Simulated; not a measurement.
With DFT-HSE06 with PAW potentials, CdSiP₂ in the chalcopyrite structure (I-42d) relaxes to a = 5.693 Å, c = 10.487 Å. Cd has 4 nearest neighbours from 2.57 Å (tetrahedral); Si has 4 nearest neighbours from 2.26 Å (tetrahedral).

It is gapped at this level: 2.02 eV (direct). The valence maximum lies at Γ and the conduction minimum at Γ.

An equation-of-state fit gives a bulk modulus of 83.3 GPa. Bader charges are Cd +0.66, Si +2.12, P -1.39 e.

Symmetry was held in the HSE06 relaxation. The hybrid was solved on a coarse mesh, the path and, where they were found, the r²SCAN edge points; its band edges are the extreme levels among these. Scalar-relativistic: spin–orbit coupling is off unless named, which matters more the heavier the elements.

Potentials: the later of the program's two PAW sets.
